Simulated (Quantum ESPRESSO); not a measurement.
Field gradients of Cs4I3Br from PBE PAW (JTH datasets; density from pw.x of a modified build of Quantum ESPRESSO, gradients reconstructed from it by a script). The input of pw.x:

```
&CONTROL
  calculation = 'scf'
  prefix = 'x'
  pseudo_dir = './pseudo'
  outdir = './out'
  tprnfor = .true.
/
&SYSTEM
  ibrav = 0
  nat = 8
  ntyp = 3
  ecutwfc = 40
  ecutrho = 160
  occupations = 'fixed'
  nbnd = 36
/
&ELECTRONS
  conv_thr = 1e-11
/
ATOMIC_SPECIES
Cs 132.905 Cs.GGA_PBE-JTH.UPF
Br 79.904 Br.GGA_PBE-JTH.UPF
I 126.904 I.GGA_PBE-JTH.UPF
CELL_PARAMETERS angstrom
    7.677673135000     0.000000000000     0.000000000000
    0.000000000000     7.677673135000     0.000000000000
    0.000000000000     0.000000000000     7.677673135000
ATOMIC_POSITIONS crystal
Cs     0.000000000000     0.000000000000     0.000000000000
Br     0.500000000000     0.000000000000     0.000000000000
Cs     0.000000000000     0.500000000000     0.500000000000
I      0.500000000000     0.500000000000     0.500000000000
Cs     0.500000000000     0.000000000000     0.500000000000
I      0.000000000000     0.000000000000     0.500000000000
Cs     0.500000000000     0.500000000000     0.000000000000
I      0.000000000000     0.500000000000     0.000000000000
K_POINTS automatic
3 3 3 0 0 0
```
The cell was made here from a computed Materials Project entry: one of 4 I replaced by Br, cell and atoms relaxed (PBE without dispersion, pw.x of Quantum ESPRESSO, symmetry kept). The parent is CsI in Fm-3m; whether this form has been observed was not checked. The swapped cell is a model, not a known phase. Stability against distortions was not tested.

Vzz is the sum of three terms, each taken along its main axis: the smooth valence density, the ions (nucleus and frozen core) with the augmentation charges of all other spheres, and the all-electron minus smooth density in the atom's own sphere. The split hangs on the datasets.  Cores are frozen. Cs had no test against all-electron runs. Spin–orbit coupling is left out, a limit on Cs.

| site | smooth valence density | ions and other spheres | own sphere | Vzz (a.u.) |
|---|---|---|---|---|
| Cs1 (atoms 1, 5, 7) | 0.000 | 0.000 | ? | ? |

Task: Fill in the missing entries.

Result: 
- Cs1 (atoms 1, 5, 7), own sphere: 0.093
- Cs1 (atoms 1, 5, 7), Vzz (a.u.): 0.093
